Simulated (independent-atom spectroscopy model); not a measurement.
X-ray reflectivity of HfN / LiF / V / AlAs / MgO

Calculated: specular X-ray reflectivity by Parratt recursion with Névot-Croce roughness and Henke factors; no beam divergence or background; θ is the grazing angle of incidence, not 2θ. Photon energy 8047.8 eV; layers from the top.

| layer | density (g/cm³) | thickness (nm) | roughness of its top (nm) |
| --- | --- | --- | --- |
| HfN | 13.28 | 3.81 | 0.6 |
| LiF | 2.35 | 9.62 | 0.7 |
| V | 5.82 | 2.06 | 0.69 |
| AlAs | 3.67 | 15.2 | 0.69 |
| MgO | 3.58 | substrate | 0.54 |

| θ (°) | log₁₀ R |
| --- | --- |
| 0.08 | -0.01 |
| 0.11 | -0.02 |
| 0.14 | -0.03 |
| 0.17 | -0.03 |
| 0.2 | -0.04 |
| 0.23 | -0.06 |
| 0.26 | -0.11 |
| 0.29 | -0.34 |
| 0.32 | -0.48 |
| 0.35 | -0.42 |
| 0.38 | -0.41 |
| 0.41 | -0.46 |
| 0.44 | -0.52 |
| 0.47 | -0.60 |
| 0.5 | -0.71 |
| 0.53 | -0.87 |
| 0.56 | -1.05 |
| 0.59 | -1.17 |
| 0.62 | -1.22 |
| 0.65 | -1.24 |
| 0.68 | -1.27 |
| 0.71 | -1.30 |
| 0.74 | -1.34 |
| 0.77 | -1.44 |
| 0.8 | -1.59 |
| 0.83 | -1.80 |
| 0.86 | -2.04 |
| 0.89 | -2.27 |
| 0.92 | -2.46 |
| 0.95 | -2.57 |
| 0.98 | -2.57 |
| 1.01 | -2.54 |
| 1.04 | -2.56 |
| 1.07 | -2.66 |
| 1.1 | -2.86 |
| 1.13 | -3.17 |
| 1.16 | -3.61 |
| 1.19 | -4.40 |
| 1.22 | -5.39 |
| 1.25 | -4.09 |
| 1.28 | -3.71 |
| 1.31 | -3.59 |
| 1.34 | -3.62 |
| 1.37 | -3.77 |
| 1.4 | -3.96 |
| 1.43 | -4.12 |
| 1.46 | -4.16 |
| 1.49 | -4.09 |
| 1.52 | -3.93 |
| 1.55 | -3.78 |
| 1.58 | -3.70 |
| 1.61 | -3.69 |
| 1.64 | -3.75 |
| 1.67 | -3.84 |
| 1.7 | -3.94 |
| 1.73 | -4.04 |
| 1.76 | -4.16 |
| 1.79 | -4.28 |
| 1.82 | -4.35 |
| 1.85 | -4.36 |

The reflectivity stays below one half from 0.29° on. Away from its ends the grid shows 4 minima deeper than 0.02 in log₁₀ R, and log₁₀ R is -4.4 at 1.85°.
